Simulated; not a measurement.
Si in space group Ia-3 (No. 206; Si on 16c) at seven volumes, DFT-PBE with PAW potentials, shape and atoms relaxed at each. One row is withheld.

```csv
V (Å³/atom),P (GPa)
16.801,9.66
17.355,6.01
17.909,2.74
18.463,0.00
19.017,-2.34
19.571,-4.33
20.125,?
```

### Question
Fit the shown pressures and predict the withheld one.

### Answer
P = (3/2)B₀(x^(7/2) − x^(5/2))[1 + (3/4)(B′ − 4)(x − 1)] with x = (V₀/V)^(2/3). Least squares on the six rows gives V₀ = 18.467 Å³/atom, B₀ = 84.3 GPa, B′ = 4.10. At V = 20.125, x = 0.9443 and P = -6.08 GPa. The run itself gave -6.02 GPa.

The workflow started from an entry of the Crystallography Open Database (COD), which files this formula under 3 space groups. It is not the phase usual at ambient conditions (space group No. 227). The cell was relaxed with PBE under the symmetry of its start; its stability against distortions is not shown here.

Potentials: the later of the program's two PAW sets.
